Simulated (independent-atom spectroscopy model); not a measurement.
Sr₃Cr₂O₈: photoelectron survey

Material: Sr₃Cr₂O₈, density 4.55 g/cm³ (from a cell in the Crystallography Open Database). Simulated without chemical shifts from Dirac-Slater cross sections, dipole angular factors and TPP-2M paths; analyser transmission is flat. The TPP-2M gap parameter is set to 0, which shortens the paths if the solid is an insulator. Listed are full shells bound by more than 14 eV, with kinetic energy above 150 eV and area above 1 % of the strongest (a doublet is listed only if both partners pass the cuts on binding and kinetic energy, and then whole if its stronger partner passes 1 %); Auger lines and the 2s levels of N, O and F are left out, and shallow levels are bands in real solids.

Input settings:

```yaml
task: "xps"
elements: ["Sr", "Cr", "O"]
counts: [3, 2, 8]
density: 4.55   # g/cm^3
photon_energy: 1486.7   # eV
source_analyser_angle: 54.7   # deg
valence_electrons: 66
tpp_gap_parameter: 0.0   # eV
```

Conditions: photon energy 1486.7 eV, 54.7° between source and analyser.

```
binding energy (eV)  assignment  relative intensity
               20.1    Sr 4p3/2                 9.1
               21.6    Sr 4p1/2                 4.7
               38.9       Sr 4s                 5.2
               42.2       Cr 3p                13.8
               74.1       Cr 3s                 6.9
              134.2    Sr 3d5/2                49.8
              136.0    Sr 3d3/2                34.3
              270.0    Sr 3p3/2                68.0
              280.3    Sr 3p1/2                34.8
              358.7       Sr 3s                27.7
              532.0        O 1s               100.0
              574.1    Cr 2p3/2                63.0
              583.8    Cr 2p1/2                32.4
              696.0       Cr 2s                29.7
```

Task: How do the shares of the listed intensity compare with the atomic fractions?

Result: Sr: 48.7 % of the intensity, 23.1 % of the atoms; Cr: 30.4 % of the intensity, 15.4 % of the atoms; O: 20.9 % of the intensity, 61.5 % of the atoms. Subshell cross sections and mean free paths differ from peak to peak.
